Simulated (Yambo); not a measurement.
**Optical response of KPO$_{2}$H$_{2}$**

```
CELL_PARAMETERS angstrom
      3.70677    -3.72615     0.00000
      3.70677     3.72615     0.00000
     -3.10933     0.00000     6.59242
ATOMIC_POSITIONS crystal
  H  0.81093 0.93053 0.10084
  H  0.18907 0.06947 0.89916
  H  0.06947 0.18907 0.39916
  H  0.93053 0.81093 0.60084
  O  0.83272 0.40574 0.16002
  O  0.16728 0.59426 0.83998
  O  0.59426 0.16728 0.33998
  O  0.40574 0.83272 0.66002
  P  0.81780 0.18220 0.25000
  P  0.18220 0.81780 0.75000
  K  0.35698 0.64302 0.25000
  K  0.64302 0.35698 0.75000
```

Yambo, RPA with local fields on PBEsol bands; 4×4×2 mesh, 134 bands, 3 Ry local-field block, 0.2 eV broadening; field along y.

```csv
E (eV),Im ε,Re ε,"Im ε, independent particles"
0.0,0.00,2.21,0.00
0.5,0.00,2.22,0.00
1.0,0.00,2.23,0.01
1.5,0.01,2.24,0.01
2.0,0.01,2.26,0.02
2.5,0.01,2.29,0.02
3.0,0.02,2.33,0.03
3.5,0.02,2.38,0.04
4.0,0.03,2.45,0.05
4.5,0.05,2.55,0.07
5.0,0.08,2.69,0.12
5.5,0.19,2.92,0.29
6.0,0.47,3.13,0.76
6.5,0.86,3.30,1.55
7.0,1.45,2.80,2.47
7.5,1.48,2.49,2.52
8.0,1.49,2.46,2.60
8.5,1.66,2.06,2.10
9.0,1.35,1.91,1.93
9.5,1.33,1.93,1.95
10.0,1.49,2.08,2.30
10.5,1.84,1.82,2.45
11.0,1.91,1.34,2.20
11.5,1.47,1.01,1.62
12.0,1.36,1.11,1.56
12.5,1.19,1.03,1.31
13.0,1.02,1.10,1.23
13.5,1.02,1.18,1.38
14.0,1.05,1.28,1.38
14.5,1.07,1.21,1.37
15.0,1.09,1.17,1.18
15.5,1.10,1.20,1.11
16.0,1.23,1.03,1.00
16.5,1.19,0.89,1.07
17.0,1.07,0.82,1.05
17.5,0.96,0.71,0.96
18.0,0.86,0.81,0.99
18.5,0.79,0.83,1.01
19.0,0.77,0.96,0.98
19.5,0.96,0.85,0.87
20.0,0.87,0.72,1.11
```

Structure narrower than a few tenths of an eV can come from the finite k mesh. Convergence of the RPA response with its 4×4×2 mesh was not tested. No excitonic effects at this level.

Geometry of the Materials Project entry, not relaxed at this level.

The structure is a Materials Project entry; no match was found in the copy of COD used, and its stability was not checked.
